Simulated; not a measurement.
A comparison from first-principles data. The energy that a pulse needs to warm a small volume, and the thermal time constant, scale with heat capacity per volume.

The yardstick is AlN. A cube of 10 nm edge is warmed by 50 K from 300 K, with the heat capacity held at its 300 K value. All rows have a gap.

Methods, by column: C_V, highest phonon, zero-point energy, vibrational entropy: PBE, harmonic phonons over the whole zone; volume per atom: PBE, relaxed cell. The D3 dispersion term is added in values of the rows CdI2.

Runs started from generated or typed cells of the structure named: CdSe; 2H-SiC; NaCl; ZnS; AlN; CdS. Spin–orbit coupling is left out unless named.

| crystal | C_V at 300 K (J/(K·mol of atoms)) | V (Å³/atom) | highest phonon (cm⁻¹) | zero-point energy (meV/atom) | vibrational entropy at 300 K (J/(K·mol of atoms)) |
|---|---|---|---|---|---|
| CdSe (wurtzite) | 24.2 | 29.75 | 190 | 21 | 44.5 |
| SrCl2 (fluorite) | 24.1 | 29.09 | 217 | 23 | 40.1 |
| 2H-SiC | 13.8 | 10.50 | 943 | 108 | 8.8 |
| KI (rock salt) | 24.7 | 46.31 | 127 | 13 | 55.4 |
| NaCl (rock salt) | 24.0 | 23.09 | 246 | 25 | 37.4 |
| ZnS (wurtzite) | 22.7 | 20.18 | 327 | 38 | 30.5 |
| AlN (wurtzite), reference | 15.5 | 10.65 | 882 | 95 | 10.7 |
| CdS (wurtzite) | 23.3 | 26.04 | 281 | 31 | 37.4 |
| AgI (wurtzite) | 24.6 | 36.42 | 111 | 13 | 56.4 |
| CdI2 (CdI2 type) | 24.6 | 35.46 | 147 | 14 | 52.5 |

The figures follow from the printed values by these rules: share of the Dulong–Petit value = C_V/24.94; C per volume = C_V/(0.6022 V); energy = C per volume × edge³ × ΔT, with 1 nm³ = 10⁻²¹ cm³.

From the table, find share of 3R, heat capacity per volume and energy for AgI.


- share of 3R: 100 × 24.6/24.94 = 99 %
- heat capacity per volume: 24.6/(0.6022 × 36.42) = 1.122 J/(K·cm³)
- energy: 1.122 × 10³ × 50 × 10⁻⁶ = 0.056 fJ

Rank all rows by heat capacity per volume, lowest first.

The same steps for every row:

| crystal | share of 3R (%) | C per volume (J/(K·cm³)) | energy (fJ) |
|---|---|---|---|
| CdSe (wurtzite) | 97 | 1.351 | 0.068 |
| SrCl2 (fluorite) | 97 | 1.376 | 0.069 |
| 2H-SiC | 55 | 2.182 | 0.11 |
| KI (rock salt) | 99 | 0.886 | 0.044 |
| NaCl (rock salt) | 96 | 1.726 | 0.086 |
| ZnS (wurtzite) | 91 | 1.868 | 0.093 |
| AlN (wurtzite), reference | 62 | 2.417 | 0.12 |
| CdS (wurtzite) | 93 | 1.486 | 0.074 |
| AgI (wurtzite) | 99 | 1.122 | 0.056 |
| CdI2 (CdI2 type) | 99 | 1.152 | 0.058 |

Ranking by heat capacity per volume, lowest first: KI (0.886 ± 0.048), AgI (1.122 ± 0.060) ≈ CdI2 (1.152 ± 0.062), CdSe (1.351 ± 0.073) ≈ SrCl2 (1.376 ± 0.074), CdS (1.486 ± 0.080), NaCl (1.726 ± 0.093), ZnS (1.868 ± 0.10), 2H-SiC (2.182 ± 0.12), AlN (2.417 ± 0.13). The ± follows from allowances picked for this note (C_V 2 %, volume per atom 4 %, 3 % for the model), carried to first order and added in quadrature; ≈ joins neighbours closer than their two ± added in quadrature. At the edge of that rule, so that a last digit could turn the call: CdS and SrCl2; ZnS and NaCl. 9 of the 9 others clearly beat the reference on this figure.

How does share of 3R go with zero-point energy in this set, and what is the usual reason?

Share of 3R falls with zero-point energy in these rows (rank correlation −0.99 over 10 rows). The usual reason: stiff, high-frequency modes are frozen out at room temperature.

Constant-volume harmonic values; C_P is higher, by little in stiff crystals and by several percent in soft ones. Where several phases of a formula are at hand, those over 0.1 eV/atom above the lowest were not drawn (by r²SCAN where it compared them, else by the largest value; a layered or molecular lowest phase counts only with a dispersion term); other phases could lie lower still. Each row is the phase named, which need not be the stable one under ambient conditions. Rows were sampled with a lean to familiar crystals, related or not, whatever their agreement with measurement; tables with many equal figures were not kept. Limits of the draw: crystals with a gap; no unfamiliar magnets, and cubic perovskites only if shown or known to be stable. As a rule kept out of such tables: 4f compounds, open-shell compounds run without a Hubbard term, cells found unstable in the tests at hand, cells close to a higher symmetry, and runs set to a pressure or over 12 % in volume from the crystal's fullest run.
